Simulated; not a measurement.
HfC in space group P-6m2 (No. 187; Hf on 1a, C on 1d), DFT-PBEsol with PAW potentials, all energies at zero smearing, with the estimated change up to a 700 eV cutoff added, with one set of potentials and settings (totals compare only within such a set). Cell of 2 atoms (1 Hf, 1 C): -15845.924 eV.

```tsv
element	reference phase	E (eV/atom)
Hf	P6_3/mmc, 2 atoms in the cell	-15598.8041
C	P6_3/mmc, 4 atoms in the cell	-246.6953
```

Formation energy per atom, worked out: (-15845.924 − 1×(-15598.8041) − 1×(-246.6953))/2 = -0.212 eV/atom (-20 kJ per mol of atoms), at 0 K, without zero-point energy or fitted corrections.

The start of the workflow was typed in or built on a structure type; neither database checked (COD, Materials Project) lists it. It is not the phase usual at ambient conditions (space group No. 225). The PBEsol relaxation kept the symmetry of its start; its stability against distortions is not shown here. The run is not spin-polarised. The references are the lowest solids computed at this level, not always the standard phases. Scalar-relativistic: spin–orbit coupling is off unless named, which matters more the heavier the elements.

Potentials: the earlier of the program's two PAW sets. The files were generated under PBE; for other functionals the program regenerates the frozen cores, and for LDA and PBEsol the local potential too.
